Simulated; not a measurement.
Input:

CoPdO₂:
```yaml
crystal:
  lattice:
    - [1.41288, 0.81573, 5.91799]
    - [-1.41288, 0.81573, 5.91799]
    - [0.00000, -1.63145, 5.91799]
  atoms:
    - { symbol: Pd, position: [0.00000, 0.00000, 0.00000] }
    - { symbol: Co, position: [0.50000, 0.50000, 0.50000] }
    - { symbol: O, position: [0.11264, 0.11264, 0.11264] }
    - { symbol: O, position: [0.88736, 0.88736, 0.88736] }
```

This is the r²SCAN-relaxed structure.

Question: All from r²SCAN (plane waves, PAW), unless another level is named. Estimate the electronic character.

Answer: metallic (no gap).

Question: What about the density of states at the Fermi level?

Answer: 0.13 states/eV per atom (mean over ±0.08 eV).

Question: And the formation energy from the elements (no fitted shifts)?

Answer: -1050 meV/atom.

Space group R-3m. The cell was relaxed with r²SCAN under the symmetry of its start. The workflow began spin-polarised and lost its moments. No Hubbard U is applied. The compound may be a true metal, but semilocal functionals without U, or a wrong spin order, can also close a gap. The references are the lowest solids computed at this level, not always the standard phases (solids in place of the gases). Scalar-relativistic: spin–orbit coupling is off unless named, which matters more the heavier the elements.

Potentials: the later of the program's two PAW sets.
